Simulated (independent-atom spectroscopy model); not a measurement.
X-ray reflectivity of Ni / La / CeO₂ / Si

Simulated: specular X-ray reflectivity by Parratt recursion with Névot-Croce roughness and Henke factors; no beam divergence or background; θ is the grazing angle of incidence, not 2θ. Photon energy 8047.8 eV; layers from the top.

```tsv
layer	density (g/cm³)	thickness (nm)	roughness of its top (nm)
Ni	8.19	26.5	0.46
La	5.49	4.37	0.94
CeO₂	6.44	4.45	0.16
Si	2.33	substrate	0.42
```

(θ (°), log₁₀ R): (0.080, 0.00), (0.110, -0.01), (0.140, -0.01), (0.170, -0.01), (0.200, -0.01), (0.230, -0.01), (0.260, -0.02), (0.290, -0.02), (0.320, -0.03), (0.350, -0.04), (0.380, -0.12), (0.410, -0.78), (0.440, -0.96), (0.470, -0.91), (0.500, -1.47), (0.530, -1.78), (0.560, -1.22), (0.590, -1.44), (0.620, -2.88), (0.650, -1.89), (0.680, -1.64), (0.710, -2.00), (0.740, -3.06), (0.770, -2.33), (0.800, -2.20), (0.830, -2.54), (0.860, -2.78), (0.890, -2.61), (0.920, -2.78), (0.950, -3.11), (0.980, -2.83), (1.010, -2.72), (1.040, -3.04), (1.070, -3.60), (1.100, -3.12), (1.130, -2.97), (1.160, -3.25), (1.190, -3.70), (1.220, -3.38), (1.250, -3.30)

The reflectivity stays below one half from 0.41° on. Away from its ends the grid shows 8 minima deeper than 0.02 in log₁₀ R, and log₁₀ R is -3.3 at 1.25°.
